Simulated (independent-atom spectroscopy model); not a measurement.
Calculated: angle-resolved photoelectron peak ratio of a uniform film on a substrate, with effective attenuation lengths from TPP-2M inelastic mean free paths (nominal band gaps) corrected for elastic scattering by the single-scattering albedo, Dirac-Hartree-Slater cross sections, magic-angle geometry in the dipole approximation. Angles are from the surface normal. Film InP (4.34 g/cm³) on GaN (6.15 g/cm³), photon energy 9251.7 eV, peaks In 2p3/2 (film) and Ga 2s (substrate).

Attenuation lengths: 8.87 nm for the film peak in the film, 12.3 nm for the substrate peak in the film and 9.61 nm in the substrate.

Task: The model is R = R∞·[1 − exp(−d/(L_f cos θ))]/exp(−d/(L_s cos θ)), with L_f and L_s the lengths of the film and substrate peaks in the film, and R∞ = 1.886 the ratio of the two bulk signals. How thick is the film?

```tsv
emission angle (°)	film/substrate ratio
0	4.19
10	4.28
20	4.60
30	5.23
40	6.41
45	7.38
50	8.81
55	11.0
```

Result: d = 13 nm. At normal emission 1 − exp(−d/L_f) = 0.769 and exp(−d/L_s) = 0.346, which gives R ≈ 4.19.
